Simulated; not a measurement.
# Two-dimensional NiO2, first-principles data

NiO2:
```
CELL_PARAMETERS angstrom
      4.89369     0.00000     0.00000
      0.00000     4.89369     0.00000
      0.00000     0.00000    26.00000
ATOMIC_POSITIONS crystal
  Ni 0.00000 0.00000 0.50000
  Ni 0.50000 0.50000 0.50000
  O  0.25000 0.75000 0.50000
  O  0.75000 0.25000 0.50000
  O  0.25000 0.25000 0.50000
  O  0.75000 0.75000 0.50000
```
The run is spin-polarised; directions of the spins, atom by atom: ↑ ↓ 0 0 0 0.
Free-standing layer in the xy plane with vacuum along z and no interaction between images.

Method: r²SCAN+D4 in a plane-wave PAW code. Lattice and atoms are relaxed at this level; other levels are named.

Structure:

| Quantity | Result |
|---|---|
| In-plane lattice | a = 4.894 Å |
| Distance between the outermost nuclei | 0.00 Å |

Electronic structure:

| Item | Value |
|---|---|
| Electronic character | metallic |
| Work function | 6.36 eV |

Magnetism:

| Property | Result |
|---|---|
| Magnetic order | antiferromagnetic |
| Net moment | 0.00 μB per atom |

Charges:

| Item | Value |
|---|---|
| Bader charges | Ni +1.47, O -0.74 e |

Space group P4/mmm (flat square MX2-type). The layer was typed in or built on a layer type; whether it exists free-standing was not checked. It is flat by the symmetry kept. The r²SCAN+D4 relaxation kept the symmetry of its start, as lowered by the spin order; its stability against distortions is not shown here. Spin order of the state shown: antiferromagnetic, with small moments of about 0.4 μB on Ni. It is not the ground state: a ferromagnetic run at the same level, on a coarser k-mesh, ended clearly lower in energy (-13955.906 against -13954.901 eV per cell), with a moment of 4.78 μB per cell. The lattice, work function and charges above belong to the higher, antiferromagnetic state. No Hubbard U is applied. For itinerant 3d metals, meta-GGAs of the SCAN family and hybrids are commonly reported to give too large moments. The compound may be a true metal, but semilocal functionals without U, or a wrong spin order, can also close a gap.

Potentials: the later of the program's two PAW sets.
